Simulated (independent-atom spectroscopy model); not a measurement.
Model calculation of the refractive index n = 1 − δ + i β from Henke atomic scattering factors, independent atoms; the tables cover 30 eV to 30 keV.

The intended calculation: CaZn₂P₂, density 4.005 g/cm³, photon energy 676.8 eV.

**Question.** The run returned δ = 1.369e+00 and β = 3.326e-01. What was wrong with the input?

**Answer.** The density was typed in kg/m³, 1000 times too large, and δ and β scale with it. The sound input gives δ = 1.369e-03 and β = 3.326e-04. The typed input was:

```yaml
formula: CaZn2P2
density: 4005   # g/cm3
photon_energy: 676.8   # eV
```
